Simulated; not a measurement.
Each is relaxed and computed with plane-wave PAW LDA. Which alone has an imaginary phonon mode on a q-mesh?
A. SiC, wurtzite
B. SrO, rock salt
C. SiGeO3, P4mm (Si on 1b, Ge on 1a, O on 2c, O on 1b)
D. SiO2, Pn-3m (Si on 2a, O on 4b)

C, SiGeO3, P4mm (Si on 1b, Ge on 1a, O on 2c, O on 1b). SiGeO3: gap 1.63 eV (indirect), lowest mode -182 cm⁻¹; SiO2: gap 5.08 eV (indirect), lowest mode 0 cm⁻¹; SiC: gap 2.13 eV (indirect), lowest mode 0 cm⁻¹; SrO: gap 3.12 eV (indirect), lowest mode 0 cm⁻¹. Typed or built starts, not in the databases checked: SiGeO3, P4mm (Si on 1b, Ge on 1a, O on 2c, O on 1b). Not the usual ambient phase: SiC, wurtzite (2H, a rare polytype); SiO2, Pn-3m (Si on 2a, O on 4b). Unstable at this level: SiGeO3, P4mm (Si on 1b, Ge on 1a, O on 2c, O on 1b). All cells were relaxed under the symmetry of their starts ; stability against distortions was tested by phonons on a q-mesh only. Scalar-relativistic: spin–orbit coupling is off unless named, which matters more the heavier the elements.

Potentials: the earlier of the program's two PAW sets. The files were generated under PBE; for other functionals the program regenerates the frozen cores, and for LDA and PBEsol the local potential too.
